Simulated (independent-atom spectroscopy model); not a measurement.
Simulated: angle-resolved photoelectron peak ratio of a uniform film on a substrate, with effective attenuation lengths from TPP-2M inelastic mean free paths (nominal band gaps) corrected for elastic scattering by the single-scattering albedo, Dirac-Hartree-Slater cross sections, magic-angle geometry in the dipole approximation. Angles are from the surface normal. Film Rh (11.12 g/cm³) on Si (2.33 g/cm³), photon energy 1253.6 eV, peaks Rh 3d5/2 (film) and Si 2s (substrate).

Attenuation lengths: 1.07 nm for the film peak in the film, 1.22 nm for the substrate peak in the film and 2.33 nm in the substrate.

Task: The model is R = R∞·[1 − exp(−d/(L_f cos θ))]/exp(−d/(L_s cos θ)), with L_f and L_s the lengths of the film and substrate peaks in the film, and R∞ = 5.761 the ratio of the two bulk signals. How thick is the film?

```csv
emission angle (°),film/substrate ratio
0,53.5
10,55.6
20,62.8
30,78.4
40,113
45,146
50,204
```

Result: d = 2.8 nm. At normal emission 1 − exp(−d/L_f) = 0.927 and exp(−d/L_s) = 0.0998, which gives R ≈ 53.5.
